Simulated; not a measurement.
## Two-dimensional Ti2CF2, first-principles data

Ti₂CF₂:
```xyz
5
Lattice="3.0550 0.0000 0.0000 -1.5275 2.6457 0.0000 0.0000 0.0000 36.0000" Properties=species:S:1:pos:R:3 pbc="T T F"
F      0.0000     1.7638    15.6111
Ti     1.5275     0.8819    16.8633
C      0.0000     0.0000    18.0000
Ti     0.0000     1.7638    19.1367
F      1.5275     0.8819    20.3889
```
Free-standing layer in the xy plane with vacuum along z and no interaction between images.

Method: PBE (plane waves, PAW). Lattice and atoms are relaxed at this level; other levels are named.

### Structure

| Item | Result |
|---|---|
| In-plane lattice | a = 3.055 Å |
| Distance between the outermost nuclei | 4.78 Å |

### Electronic structure

| Quantity | Result |
|---|---|
| Electronic character | metallic |
| Work function | 4.80 eV |

### Phonons

| Quantity | Value |
|---|---|
| Highest zone-centre frequency | 675 cm⁻¹ |
| Dynamical stability at Γ | no clearly imaginary mode |

Space group P-3m1 (M2XT2 MXene (fcc sites)-type). The layer was typed in or built on a layer type; whether it exists free-standing was not checked. The cell was relaxed with PBE under the symmetry of its start. The run is not spin-polarised. Without spin polarisation and U, an open-shell compound can come out a false metal. As this level gives no gap, phonon frequencies hold no LO–TO term and depend on the k-mesh and smearing (Fermi–Dirac, 0.1 eV here).

Potentials: the later of the program's two PAW sets.
